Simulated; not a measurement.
**Te₅Mo and its competing phases**

These are results of DFT PBE, scalar-relativistic, plane waves, PAW, not measurements. All cells share a 420 eV cutoff and Γ-centred k meshes spaced at most about 0.3 Å⁻¹ (about 0.25 or finer for metals, 2π included). No spin polarisation.

Formation energies are uncorrected and refer to the elements' standard structures at the same level.

These are static total energies at zero pressure. No dispersion correction is applied, so the spacing and binding between layers, chains or molecules are poorly described (Te5Mo P-6m2, Te2Mo P6_3/mmc). Spin–orbit coupling, which can matter for Te, is left out. The reference form of Te is held partly by dispersion forces, which this level lacks.

The competitors are the elements and 2 reference phases of this chemical system (from databases or known types: Te2Mo, Te4Mo3), relaxed at the same level; other known phases may be missing.

The candidate was reached from: CeMg5 type (P-6m2).

```yaml
crystal:
  lattice:
    - [3.69274, 0.00000, 0.00000]
    - [-1.84637, 3.19801, 0.00000]
    - [0.00000, 0.00000, 15.35782]
  atoms:
    - { symbol: Te, position: [0.33333, 0.66667, 0.88541] }
    - { symbol: Te, position: [0.00000, 0.00000, 0.64318] }
    - { symbol: Te, position: [0.33333, 0.66667, 0.50000] }
    - { symbol: Te, position: [0.00000, 0.00000, 0.35682] }
    - { symbol: Te, position: [0.33333, 0.66667, 0.11459] }
    - { symbol: Mo, position: [0.00000, 0.00000, 0.00000] }
```

Question: Where does it stand against these competitors?

Answer: Not stable. Its formation energy is 0.043 eV/atom. The lowest competing mixture at this composition is this:

```json
{"phase": "Te", "space group": "-", "source": "element", "share of atoms": "0.5000", "ΔE_f (eV/atom)": "0.000"}
{"phase": "Te2Mo", "space group": "P6_3/mmc (No. 194)", "source": "Materials Project", "share of atoms": "0.5000", "ΔE_f (eV/atom)": "-0.267"}
```

The mixture lies at -0.134 eV/atom, and the candidate lies 177 meV/atom above it. The candidate matches no cell in the subsets of the Crystallography Open Database and the Materials Project at hand. It is metastable at best. Whether it is a true minimum wasn't tested by phonons.
